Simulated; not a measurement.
CdS (NiAs type, P6_3/mmc) at seven volumes, DFT-HSE06 with PAW potentials, shape and atoms relaxed at each. One row is withheld.

```tsv
V (Å³/atom)	P (GPa)	gap on the k-mesh (eV)
18.733	?	?
19.350	5.68	1.95
19.968	2.61	1.79
20.585	0.00	1.64
21.203	-2.19	1.50
21.820	-4.04	1.36
22.438	-5.61	1.22
```

### Question
Fit the shown pressures and predict the withheld one.

### Answer
P = (3/2)B₀(x^(7/2) − x^(5/2))[1 + (3/4)(B′ − 4)(x − 1)] with x = (V₀/V)^(2/3). Least squares on the six rows gives V₀ = 20.587 Å³/atom, B₀ = 79.5 GPa, B′ = 4.63. At V = 18.733, x = 1.0649 and P = 9.34 GPa. The run itself gave 9.31 GPa.

### Question
Do the same for the gap.

### Answer
A parabola in y = ln(V/V₀) gives E_g = 1.64 + (-4.9)y + (0)y² eV; at y = -0.0944 that is 2.11 eV. The run gave 1.97 eV, so one smooth curve does not hold; the edges may move to other bands or points.

The cell is a constructed one: a structure type filled with these elements; neither database checked (COD, Materials Project) lists it. It is not the phase usual at ambient conditions (space group No. 186, 216). Symmetry was held in the HSE06 relaxation; its stability against distortions is not shown here. Scalar-relativistic: spin–orbit coupling is off unless named, which matters more the heavier the elements.

Potentials: the later of the program's two PAW sets.
